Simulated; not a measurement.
# InPt (R-3m): total moment held at 0.5 μB

The calculation used an electronic-structure code, DFT, PBE, all-electron PAW with datasets made for the crystal, scalar-relativistic.

Command: `dft run input.yaml --threads 1 --pin off --max-ram 3072MiB --backend cpu --events-out ev --progress --plain --runs-dir out`

```yaml
crystal:
  lattice:
    - [1.5824430615, 0.9136239275, 4.3286344515]
    - [-1.5824430615, 0.9136239275, 4.3286344515]
    - [0.0, -1.8272478551, 4.3286344515]
  atoms:
    - { symbol: In, position: [0.5, 0.5, 0.5] }
    - { symbol: Pt, position: [0.0, 0.0, 0.0], spin: 0.5 }
magnetization:
  spin_polarized: true
  initial_magnetization: 0.5
  spin_locking: { lock_magnetization: hard }
kpoints:
  mp_grid: { grid: [11, 11, 11] }
scf:
  occupations: { method: fermi_dirac, width: 0.1 }
  lower_state_search: "off"
hamiltonian:
  xc: pbe
  pseudopotentials: { kind: all_electron, datasets: crystal }
output:
  forces: true
  stress: true
  eigenvalues: false
```

The program prints:

```
settings of this run that can trade accuracy for cost: output.eigenvalues: false. Do not mix this run's numbers with those of runs without the same settings; the input reference describes each key
basis.fft_grid_basis auto: the FFT boxes are laid along the combinations [[1, 0, -1], [0, 1, -1], [0, 0, 1]] of the cell's own vectors, 3.165, 3.165 and 4.699 Å long. The dense box has 18×18×25 points. Along the cell's own vectors, as sized, it would have 25×25×25, 1.93 times as many. Of the 12 symmetry operations that the crystal satisfies within crystal.symmetry.tolerance (time reversal apart; o …
hamiltonian.pseudopotentials.datasets: crystal makes datasets for this crystal and solves the spheres of its atoms anew in each pass: cutoff 260.0 eV, the density's 1040.0 eV; for an error of 0.50 meV an atom under PBE, 1.0 meV for the cell; an energy difference from a run of another recipe may be off by several times the error for the cell, under r2SCAN by more, where some 0.1 meV an atom stays a …
Engine: dft
Pseudopotentials: kind: all_electron
Pseudopotential: In, paw, valence charge 13, recommended cutoff 260 eV (normal), crystal/all_electron/pbe/scalar/gaussian/In, Koelling and Harmon's equation, gaussian nucleus
Pseudopotential: Pt, paw, valence charge 18, recommended cutoff 260 eV (normal), crystal/all_electron/pbe/scalar/gaussian/Pt, Koelling and Harmon's equation, gaussian nucleus
Functional definition: PBE
  parameter kappa = 0.804
  parameter beta = 0.06672455060314922
  exchange = pbe_x(kappa = kappa, mu = beta*pi^2/3)
  correlation = pbe_c(beta = beta)
Crystal: 2 atoms, lattice volume = 37.549 Å³
Basis set: ecut = 260 eV, 347 PW (Γ), FFT grids on a1−a3, a2−a3, a3, exchange–correlation on 36×36×50 points (8 copies of the dense FFT grid, shifted against one another)
Bands: 20, of which v1, the nominal top of the filled ones, is band 16 counted from 1 (15 counted from 0)
Symmetry: 12 space group operations
Space group: R-3m (ITA 166), of the structure as read, at distance tolerance 3.3e-5 Å
Magnetic group: BNS 166.97 (UNI 1327), of the structure as read, at distance tolerance 3.3e-5 Å
k-points: 146 of 1331
Non-local potential: In, projectors of the file, l = 0: 1, l = 1: 1, l = 2: 2
Non-local potential: Pt, projectors of the file, l = 0: 3, l = 1: 2, l = 2: 2
PAW form: soft (Blöchl's): semilocal exchange-correlation on the pseudo side does not see the compensation charge
PAW one-centre angular grid: In, 590 points (default); XC on its mesh's 1869 points in the sphere
PAW one-centre angular grid: Pt, 590 points (default); XC on its mesh's 1817 points in the sphere
Initial density: superposition of atomic densities (chi_scale 0.1, normalization cell)
Starting moments: Σ|m| = 0.5 μB on 1 of 2 sites
Initial wavefunctions: pseudopotential atomic-orbital guess
Functional: x = pbe(κ = 0.804, μ = 0.2195149727645171), c = pbe(β = 0.06672455060314922)
iter 1 solved again at ethr=4.87e-3 eV; its pass at ethr=1.00e-1 eV (dr2=1.51e0 eV) is discarded
SCF iter   1: F=—  HF=-661003.987206 eV  |F-HF|=—  |Δ(HF+E_count)|=         —  Δρ=3.67e-2 (↑3.67e-2 ↓2.45e-2)  dr2=1.53e0  dr2_m=2.20e-2  M=0.500 μB ∫|m|=0.500 μB  β_m=0.30  ethr=4.87e-3  ⟨swp⟩=2.8  Hψ=28877  notcnv=0
preconditioner: auto → Kerker (q_TF=auto, 2.643 Å⁻¹)  [metal: Δε(μ)=0.013 eV  Ē_g=13.808 eV  σ=0.100 eV  W_gap=0.03  n_scr=14 (ndim 8)  ℏωp=29.1 eV  f_vac=0.000  D(μ)=1.21/eV (n_scr^D=8)]
spin=Collinear: Kerker preconditioning applied to the charge; magnetization (m = ρ↑ − ρ↓) channel mixes plain (no charge-response kernel on spin).
SCF iter   2: F=—  HF=-661003.815039 eV  |F-HF|=—  |Δ(HF+E_count)|=   1.72e-1  Δρ=2.53e-2 (↑2.53e-2 ↓1.61e-2)  dr2=6.82e-1  dr2_m=1.37e-2  M=0.500 μB ∫|m|=0.500 μB  β_m=0.56  ethr=4.87e-3  ⟨swp⟩=2.0  Hψ=11692  notcnv=0  defer=2
iter 3 solved again at ethr=1.62e-4 eV; its pass at ethr=2.20e-3 eV (dr2=5.03e-2 eV) is discarded
SCF iter   3: F=—  HF=-661003.651510 eV  |F-HF|=—  |Δ(HF+E_count)|=   1.64e-1  Δρ=5.66e-3 (↑4.09e-3 ↓5.66e-3)  dr2=5.05e-2  dr2_m=1.78e-3  M=0.500 μB ∫|m|=0.502 μB  β_m=0.78  ethr=1.62e-4  ⟨swp⟩=2.0  Hψ=25413  notcnv=0
SCF iter   4: F=—  HF=-661003.674952 eV  |F-HF|=—  |Δ(HF+E_count)|=   2.34e-2  Δρ=4.29e-3 (↑2.83e-3 ↓4.29e-3)  dr2=3.72e-2  dr2_m=2.50e-4  M=0.500 μB ∫|m|=0.502 μB  β_m=0.89  ethr=1.62e-4  ⟨swp⟩=3.0  Hψ=12584  notcnv=0
SCF iter   5: F=—  HF=-661003.668855 eV  |F-HF|=—  |Δ(HF+E_count)|=   6.10e-3  Δρ=3.57e-3 (↑2.86e-3 ↓3.57e-3)  dr2=1.75e-2  dr2_m=5.46e-5  M=0.500 μB ∫|m|=0.503 μB  β_m=0.87  ethr=1.20e-4  ⟨swp⟩=3.0  Hψ=13181  notcnv=0
SCF iter   6: F=—  HF=-661003.669697 eV  |F-HF|=—  |Δ(HF+E_count)|=   8.42e-4  Δρ=2.29e-3 (↑1.92e-3 ↓2.29e-3)  dr2=7.85e-3  dr2_m=1.75e-5  M=0.500 μB ∫|m|=0.503 μB  β_m=0.93  ethr=5.64e-5  ⟨swp⟩=2.0  Hψ=10501  notcnv=0
SCF iter   7: F=—  HF=-661003.670559 eV  |F-HF|=—  |Δ(HF+E_count)|=   8.62e-4  Δρ=3.14e-4 (↑2.64e-4 ↓3.14e-4)  dr2=1.30e-4  dr2_m=5.33e-7  M=0.500 μB ∫|m|=0.503 μB  β_m=0.93  ethr=2.53e-5  ⟨swp⟩=2.5  Hψ=10673  notcnv=0
SCF iter   8: F=—  HF=-661003.670493 eV  |F-HF|=—  |Δ(HF+E_count)|=   6.62e-5  Δρ=6.31e-5 (↑4.71e-5 ↓6.31e-5)  dr2=4.71e-6  dr2_m=5.52e-8  M=0.500 μB ∫|m|=0.503 μB  β_m=0.92  ethr=4.21e-7  ⟨swp⟩=3.0  Hψ=15365  notcnv=0
SCF iter   9: F=—  HF=-661003.670493 eV  |F-HF|=—  |Δ(HF+E_count)|=   6.50e-7  Δρ=1.69e-5 (↑1.69e-5 ↓1.53e-5)  dr2=9.47e-7  dr2_m=2.99e-9  M=0.500 μB ∫|m|=0.503 μB  β_m=0.96  ethr=1.52e-8  ⟨swp⟩=3.0  Hψ=12056  notcnv=0
SCF iter  10: F=—  HF=-661003.670493 eV  |F-HF|=—  |Δ(HF+E_count)|=   1.13e-7  Δρ=6.38e-6 (↑6.38e-6 ↓5.81e-6)  dr2=1.13e-7  dr2_m=1.18e-10  M=0.500 μB ∫|m|=0.503 μB  β_m=0.98  ethr=3.05e-9  ⟨swp⟩=2.9  Hψ=11158  notcnv=0
SCF iter  11: F=-661003.670493 eV  HF=-661003.670493 eV  |F-HF|=2.21e-9  |Δ(HF+E_count)|=   1.40e-8  Δρ=1.15e-6 (↑1.15e-6 ↓1.14e-6)  dr2=3.21e-9  dr2_m=1.25e-12  M=0.500 μB ∫|m|=0.503 μB  ethr=3.64e-10  ⟨swp⟩=3.0  Hψ=11444  notcnv=0
SCF 1 converged in 11 iterations: F = -661003.670496 eV  dr2 = 3.21e-9
  Residual-converged pass: ⟨swp⟩=3.0  Hψ=11070  notcnv=0  max |occ|·‖R‖ = 5.3e-6 eV (tolerance 5.3e-6 eV)  dr2=3.35e-9  dr2_m=1.31e-12  dr2_onsite=6.95e-10  max |Δocc| = 4.7e-9
  greatest PAW one-centre occupation: 1.001 electrons in one spin orbital (limit 2), on the Pt atom at site 1 (counted from 0), in its partial waves of l = 0
SCF converged after 11 iterations
Stability checked in part: among states of this total moment the steps that led to this state did not find it unstable. No probe was made; neither looks for a lower state of another moment (fixed_total_moment; see scf.lower_state_search)
Magnetization: 0.5000 μB (15.7500 up, 15.2500 down)
Absolute magnetization: 0.5027 μB (∫|ρ↑−ρ↓|)
Spin contamination: 0.0105 ħ² per cell (⟨S²⟩ above its minimum at these occupations)
Per-site moments (μB) at R_I (Å): [(0.07634993933099238, 1.1684097107371592), (0.28251201440493584, 1.1684097107371592)]
Free energy (F): -661003.670496 eV
Harris-Foulkes:  -661003.670496 eV  (|F-HF|=2.21e-9)
Internal energy: -661003.636064 eV  (E = F + TS)
E sigma→0 (E₀):  -661003.653280 eV
Entropy (-TS):   -0.034432 eV (-17.216 meV/atom)
Past the cutoff: the bands carry plane waves up to 1.75 times it, of which those up to 1.5 times it add -0.000374 eV an atom, each by itself; the spheres take 0.000471 eV an atom off the energy for waves past 1.75 times it
By the cutoff:   a pressure is off by up to 0.009 GPa (1.2 times the spheres' own share and the shells' term, over an atom's volume, and 0.004 GPa: a bound that held against runs at twice the plane waves)
Past the cutoffs: a stress includes 0.0004 GPa for waves and charges beyond them, in addition to the slope of what the spheres take
In the spheres:  the bands' charges fall short by 4.6e-7 e at most (sound up to 1e-3)
Fermi energy:    21.118282 (↑ 21.633612, ↓ 20.602951) eV
--- Per-component energies (eV) ---
  E_band       = -46.513340
  E_kinetic    = 326.282916
  E_local      = -2070.412222  (includes V_loc(G=0)·N_el)
  E_nonlocal   = 463.859271
  E_hartree    = 1072.526281
  E_xc         = -124.608947
  E_vxc        = -154.413752  (∫ρ·V_xc dr)
  E_paw        = -664857.195549  (= ΣΔE_a)
  E_vpaw       = -8737.686629  (= ΣTr[D̂ρ^β])
  E_ewald      = -3794.893640
  E_smearing   = -0.034432  (= −TS)
  E_closure    = 7980.805826  (closes the sum)
  Σ components = -661003.670496   (vs F -661003.670496, Δ=0.00e0)
  The terms above E_closure are by the made datasets' own strengths, without shells solved beside the bands.
--- Forces (eV/Å), atoms counted from 1 ---
  atom   1  In     0.00000000     0.00000000    -0.00000000
  atom   2  Pt    -0.00000000     0.00000000     0.00000000
  max |Σ_I F_I| component: 1.01e-28 eV/Å
--- Stress (GPa, compression-positive) ---
        1.202810       0.000000      -0.000000
        0.000000       1.202810       0.000000
        0.000000       0.000000      -0.262958
  P = ⅓ Tr σ = 0.7142 GPa (7.142 kbar)
settings of this run that can trade accuracy for cost: output.eigenvalues: false. Do not mix this run's numbers with those of runs without the same settings; the input reference describes each key
```

Site moments (μB): In1 0.08, Pt2 0.28. Cell moment 0.50 μB.

The magnetic group in the log treats spin as a scalar label, without spin–orbit coupling.

The runs typed with the search for lower states off end where their start leads. Spin–orbit coupling is left out although heavy atoms are present. None of this fixes the real material's magnetic order: only patterns that fit the cell were computed, at zero temperature, with a functional that can overstate moments.

It took 32 s on 1 thread of Arm Neoverse V1 (shared host), peak memory 0.82 GiB.
